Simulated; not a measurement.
Input file of a DFT run on ThN2 with the program:

```yaml
crystal:
  lattice:
    - [3.8884628108, 0.0, 0.0]
    - [-1.9442314054, 3.3675075758, 0.0]
    - [0.0, 0.0, 4.8579895116]
  atoms:
    - { symbol: Th, position: [0.0, 0.0, 0.0] }
    - { symbol: "N", position: [0.3333333333, 0.6666666667, 0.1424381325] }
    - { symbol: "N", position: [0.6666666667, 0.3333333333, 0.8575618675] }
basis:
  ecutwfc: 420
  ecutrho_ratio: 4
kpoints:
  mp_grid: { grid: [10, 10, 6] }
hamiltonian:
  xc: pbesol
scf:
  occupations: { method: gaussian, width: 0.05 }
output:
  forces: true
  stress: true
  eigenvalues: true
relax:
  f_tol: 0.01
  max_steps: 40
  cell: { stress_tol: 0.1, fix: [volume] }
```

Launched as:
```sh
dft run input.yaml --threads 4 --pin off --max-ram 4096MiB --backend cpu --events-out ev --progress --plain --runs-dir out
```

The start was a prototype's sites filled with these elements, not a measured cell.

Q: Before reading the output: what should come out?

A: Energy lowered by 2.5 meV/atom, pressure -0.7 GPa, gap on the mesh zero (metallic) (PBEsol, scalar-relativistic).

What the program printed, in part:

```
Pseudopotentials: kind: paw
Pseudopotential: Th, paw, valence charge 12, recommended cutoff 420 eV (normal), Th.paw
Pseudopotential: N, paw, valence charge 5, recommended cutoff 420 eV (normal), N.paw
Crystal: 3 atoms, lattice volume = 63.613 Å³
Basis set: ecut = 420 eV, 1265 PW (Γ), exchange–correlation on 54×54×72 points (8 copies of the dense FFT grid, shifted against one another)
Bands: 15, of which v1, the nominal top of the filled ones, is band 11 counted from 1 (10 counted from 0)
Symmetry: 12 space group operations
Space group: P-3m1 (ITA 164), of the structure as read, at distance tolerance 4.0e-5 Å
k-points: 72 of 600
Initial density: superposition of atomic densities (neutral atoms: chi_scale 0, normalization atom), corrected by the library's trained network
Initial wavefunctions: pseudopotential atomic-orbital guess
Functional: x = pbesol(κ = 0.804, μ = 0.12346), c = pbesol(β = 0.046)
```

```
SCF iter   1: F=—  HF=-13813.227956 eV  |F-HF|=—  |Δ(HF+E_count)|=         —  Δρ=1.59e-2  dr2=1.97e-1  ethr=1.77e-3  ⟨swp⟩=4.1  Hψ=5320  notcnv=0
SCF iter   2: F=—  HF=-13813.185268 eV  |F-HF|=—  |Δ(HF+E_count)|=   4.27e-2  Δρ=6.41e-3  dr2=1.33e-2  ethr=8.95e-4  ⟨swp⟩=2.0  Hψ=2304  notcnv=0
SCF iter   3: F=—  HF=-13813.182470 eV  |F-HF|=—  |Δ(HF+E_count)|=   2.80e-3  Δρ=1.99e-3  dr2=3.13e-3  ethr=6.05e-5  ⟨swp⟩=2.1  Hψ=1875  notcnv=0
SCF iter   4: F=—  HF=-13813.181831 eV  |F-HF|=—  |Δ(HF+E_count)|=   6.39e-4  Δρ=8.89e-4  dr2=6.90e-4  ethr=1.42e-5  ⟨swp⟩=2.7  Hψ=1663  notcnv=0
SCF iter   5: F=—  HF=-13813.181677 eV  |F-HF|=—  |Δ(HF+E_count)|=   1.54e-4  Δρ=1.76e-4  dr2=2.98e-5  ethr=3.14e-6  ⟨swp⟩=2.0  Hψ=1441  notcnv=0
SCF iter   6: F=—  HF=-13813.181668 eV  |F-HF|=—  |Δ(HF+E_count)|=   9.01e-6  Δρ=2.28e-5  dr2=4.40e-7  ethr=1.36e-7  ⟨swp⟩=2.2  Hψ=1562  notcnv=0
SCF iter   7: F=-13813.181668 eV  HF=-13813.181668 eV  |F-HF|=2.11e-9  |Δ(HF+E_count)|=   3.01e-9  Δρ=3.31e-6  dr2=6.13e-9  ethr=4.55e-10  ⟨swp⟩=7.3  Hψ=5809  notcnv=0
SCF 1 converged in 7 iterations: F = -13813.181668 eV  dr2 = 6.13e-9
relax step   1: F+E_penalty+E_count = -13813.18166763 eV  Δ(F+E_penalty+E_count) = +0.000e0 eV  max|allowed force component| = 9.558e-2 eV/Å  Δτ_max = 0.0000 Å  P = -2.555 GPa  Ω = 63.613 Å³  fix = [volume]  reactions: volume -2.555 GPa  (7 SCF iters, dr2 threshold 1.00e-7 eV, accepted)
SCF iter   1: F=—  HF=-13813.188872 eV  |F-HF|=—  |Δ(HF+E_count)|=         —  Δρ=2.90e-3  dr2=5.01e-3  ethr=2.22e-5  ⟨swp⟩=1.6  Hψ=9518  notcnv=0
...
SCF 2 converged in 5 iterations: F = -13813.188026 eV  dr2 = 7.93e-8
SCF 3 converged in 4 iterations: F = -13813.189129 eV  dr2 = 1.77e-7
...
SCF iter   2: F=—  HF=-13813.189285 eV  |F-HF|=—  |Δ(HF+E_count)|=   8.66e-6  Δρ=6.62e-6  dr2=1.34e-8  ethr=1.37e-9  ⟨swp⟩=2.0  Hψ=1631  notcnv=0
SCF iter   3: F=—  HF=-13813.189285 eV  |F-HF|=—  |Δ(HF+E_count)|=   2.43e-9  Δρ=2.23e-6  dr2=2.49e-9  ethr=6.11e-11  ⟨swp⟩=2.3  Hψ=1790  notcnv=0
SCF iter   4: F=-13813.189285 eV  HF=-13813.189285 eV  |F-HF|=0.00e0  |Δ(HF+E_count)|=  3.44e-10  Δρ=4.29e-7  dr2=1.13e-10  ethr=1.00e-12  ⟨swp⟩=5.2  Hψ=6126  notcnv=0
SCF 4 converged in 4 iterations: F = -13813.189285 eV  dr2 = 1.13e-10
```

```
SCF converged after 4 iterations
Free energy (F): -13813.189285 eV
E sigma→0 (E₀):  -13813.187726 eV
Entropy (-TS):   -0.003117 eV (-1.039 meV/atom)
Fermi energy:    7.099386 eV
--- Forces (eV/Å), atoms counted from 1 ---
  atom   1  Th     0.00000000     0.00000000     0.00000000
  atom   2  N      0.00000000     0.00000000     0.00664521
  atom   3  N      0.00000000     0.00000000    -0.00664521
--- Stress (GPa, compression-positive) ---
       -0.705613       0.000000       0.000000
        0.000000      -0.705613       0.000000
        0.000000       0.000000      -0.578344
  P = ⅓ Tr σ = -0.6632 GPa (-6.632 kbar)
--- Band table (eV; the first three rows and the last of 72) ---
  k-point 0: bands = ["-29.9548", "-8.8033", "-7.8761", "-7.8761", "-6.1454", "-3.4583", "3.0386", "3.0386", "4.8189", "6.2744", "7.3513", "7.3513", "10.3072", "12.0672", "12.0822"]
  k-point 1: bands = ["-29.9545", "-8.8223", "-7.8753", "-7.8753", "-6.1340", "-3.4623", "3.0433", "3.0433", "4.9479", "6.1958", "7.3353", "7.3353", "10.4391", "12.0960", "12.0960"]
  k-point 2: bands = ["-29.9540", "-8.8599", "-7.8736", "-7.8736", "-6.1118", "-3.4707", "3.0524", "3.0524", "5.2656", "5.9774", "7.3024", "7.3024", "10.8015", "12.1406", "12.1406"]
  k-point 71: bands = ["-29.8412", "-10.2346", "-9.7378", "-8.1658", "-3.5387", "-2.8299", "4.1757", "5.0219", "5.4758", "6.7167", "6.9450", "7.4670", "11.4995", "11.5619", "11.9319"]
--- Relaxed structure (3 steps of the walk, 3 accepted, 1 SCFs on fresh bases) ---
  F+E_penalty+E_count = -13813.18928450 eV   max|allowed force component| = 6.645e-3 eV/Å   (the final SCF, on the basis selected at the relaxed cell)
  cell:  # Å, volume = 63.6126 Å³
    - [3.86464, 0.00000, 0.00000]
    - [-1.93232, 3.34687, 0.00000]
    - [0.00000, 0.00000, 4.91808]
  atoms:
    - { symbol: Th, position: [0.00000, 0.00000, 0.00000] }
    - { symbol: N, position: [0.33333, 0.66667, 0.13887] }
    - { symbol: N, position: [0.66667, 0.33333, 0.86113] }
```

Total energies depend on the potentials used, so only differences within one code and one set of settings carry meaning.

Spin–orbit coupling, which matters for such heavy elements, is left out.

Run time: the PBEsol fixed-volume relaxation behind this (3 atoms in its input) took 5.8 s on 4 threads (processor not recorded). The program was a development build.
